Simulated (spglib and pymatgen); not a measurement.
Space group Fm-3m (No. 225); a = 6.5624 Å, b = 6.5624 Å, c = 6.5624 Å, α = 90.00°, β = 90.00°, γ = 90.00°

| atom | site | symmetry | x | y | z |
|---|---|---|---|---|---|
| La | 4a | m-3m | 0.0000 | 0.0000 | 0.0000 |
| Sb | 4b | m-3m | 0.5000 | 0.5000 | 0.5000 |

### Question
List all atoms of the conventional cell.

### Answer
8 atoms, in fractional coordinates:

```
atom       x       y       z
----  ------  ------  ------
La    0.0000  0.0000  0.0000
La    0.0000  0.5000  0.5000
La    0.5000  0.0000  0.5000
La    0.5000  0.5000  0.0000
Sb    0.0000  0.0000  0.5000
Sb    0.0000  0.5000  0.0000
Sb    0.5000  0.0000  0.0000
Sb    0.5000  0.5000  0.5000
```

The structure is the DFT-relaxed one (GGA, GGA+U or r2SCAN) of Materials Project entry mp-1065. (spglib and pymatgen; tolerance 0.01 Å.)
